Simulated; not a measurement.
## Sensitivity of the gradients in TiO2 with Sb replacing Ti to the input

Cell: a supercell of TiO2 (rutile type, P4_2/mnm) built from a structure deposited in the COD, with all atoms left at the host's positions.

```cif
data_Ti11SbO24
_symmetry_space_group_name_H-M 'Pmmm'
_symmetry_Int_Tables_number 47
_cell_length_a 6.4944
_cell_length_b 6.4944
_cell_length_c 8.8722
_cell_angle_alpha 90.000
_cell_angle_beta 90.000
_cell_angle_gamma 90.000
loop_
_atom_site_label
_atom_site_type_symbol
_atom_site_symmetry_multiplicity
_atom_site_Wyckoff_symbol
_atom_site_fract_x
_atom_site_fract_y
_atom_site_fract_z
Sb Sb 1 a 0.0000 0.0000 0.0000
Ti2 Ti 2 q 0.0000 0.0000 0.3333
Ti4 Ti 1 f 0.5000 0.5000 0.0000
Ti5 Ti 2 t 0.5000 0.5000 0.3333
Ti7 Ti 2 s 0.5000 0.0000 0.1667
Ti8 Ti 1 d 0.5000 0.0000 0.5000
Ti10 Ti 2 r 0.0000 0.5000 0.1667
Ti11 Ti 1 g 0.0000 0.5000 0.5000
O13 O 2 i 0.3050 0.0000 0.0000
O14 O 4 w 0.3050 0.0000 0.3333
O16 O 2 k 0.8050 0.5000 0.0000
O17 O 4 x 0.8050 0.5000 0.3333
O19 O 4 v 0.5000 0.3050 0.1667
O20 O 2 p 0.5000 0.3050 0.5000
O22 O 4 u 0.0000 0.8050 0.1667
O23 O 2 n 0.0000 0.8050 0.5000
```

One atom of each set is listed.

Reference run. Method: Kohn–Sham DFT, PBE, plane waves and PAW, scalar-relativistic, 420 eV cutoff, Γ-centred 3×3×2 k-points, Fermi–Dirac smearing 0.01 eV, cell charge +1.

(1) The input is changed as follows: `total_charge`: 1 → 4; `scf.max_iter`: not typed → 60. What happens to V_zz (10²¹ V/m²) and η?

## Answers

(1) 

```json
{"site": "Sb", "V_zz reference": "5.38", "η reference": "0.78", "V_zz changed": "5.04", "η changed": "0.94"}
{"site": "Ti2", "V_zz reference": "-2.44", "η reference": "0.32", "V_zz changed": "-2.57", "η changed": "0.22"}
{"site": "Ti7", "V_zz reference": "-1.65", "η reference": "0.24", "V_zz changed": "-1.87", "η changed": "0.05"}
{"site": "Ti10", "V_zz reference": "-2.74", "η reference": "0.69", "V_zz changed": "-2.62", "η changed": "0.54"}
{"site": "O13", "V_zz reference": "7.94", "η reference": "0.49", "V_zz changed": "6.78", "η changed": "0.07"}
{"site": "O14", "V_zz reference": "-2.62", "η reference": "0.88", "V_zz changed": "-2.23", "η changed": "0.61"}
{"site": "O16", "V_zz reference": "2.05", "η reference": "0.53", "V_zz changed": "-2.39", "η changed": "0.37"}
{"site": "O17", "V_zz reference": "2.16", "η reference": "0.79", "V_zz changed": "-2.43", "η changed": "0.46"}
{"site": "O19", "V_zz reference": "2.34", "η reference": "0.86", "V_zz changed": "-2.43", "η changed": "0.46"}
{"site": "O20", "V_zz reference": "2.29", "η reference": "0.91", "V_zz changed": "-2.70", "η changed": "0.80"}
{"site": "O22", "V_zz reference": "7.06", "η reference": "0.75", "V_zz changed": "5.56", "η changed": "0.27"}
{"site": "O23", "V_zz reference": "-2.66", "η reference": "0.82", "V_zz changed": "-2.11", "η changed": "0.52"}
```

The largest change of V_zz along a kept axis is on O22, from 7.06 to 5.56. The whole tensor moves most on O20, by 4.62 along its most changed direction. In per cent, |V_zz| changes by -6 on Sb, -4 to +5 on Ti, -21 to -15 on O (all sites that start above 2, bar those whose gradient vanishes or changes sign or whose main axis turns by over 40°). Where |V_zz| stays above 0.1 and the axes keep their order, η moves most on O22, from 0.75 to 0.27. On O23, O14, O19, O20, O17, O16 the largest principal value lies along another axis in the second run, so the two V_zz can't be compared directly. The table leaves out 4 of the 16 sites, with |V_zz| up to 2.53; their tensors move by 0.35 at most along any direction. The statements above cover all sites. The changed cell holds a charge of +4 on a uniform background, so it isn't the same centre. It has an odd number of electrons and no spin polarisation, so the extra carrier is shared by both spins and spread out, where a real one carries spin and can localise. The gap no longer holds the Fermi energy in the changed run, so its gradients also hang on the k-mesh and the smearing. SCF iterations: 11 and 19. The changed input holds a charge that the system can't hold, so its numbers aren't properties of the crystal.

On the reference run: The defect repeats with the cell of 36 atoms, so it feels its images: sites between two images don't show the values beside a lone defect, and zeros or small values of η there can come from the images' arrangement. O and Ti carry a gradient in the pure host already, so the values there aren't the defect's effect alone. A uniform background compensates the cell's charge. Without spin–orbit coupling (the program notes it for Sb) the gradients can shift by some per cent, and by up to a factor of two, as the program warns. With these PAW files V_zz is typically within 2 to 3 % of all-electron values, but misses above 10 % occur on Sb. The cell keeps the host's lattice, where the PBE pressure is 10 GPa (in a charged cell this depends on the convention for the mean potential). The neighbours have not yet relaxed around the defect (largest force 2.2 eV/Å), so a real crystal will differ.

Time and hardware: of two timed runs behind this (inputs of 36 atoms), the shorter took 92 s of wall time and the longer 2 min, on one thread of Arm Neoverse V1. Launch command: `dft run input.yaml --threads 1 --pin off --max-ram 3072MiB --backend cpu --events-out ev --progress --plain --runs-dir out`. The machines were shared, and the program was a development build.
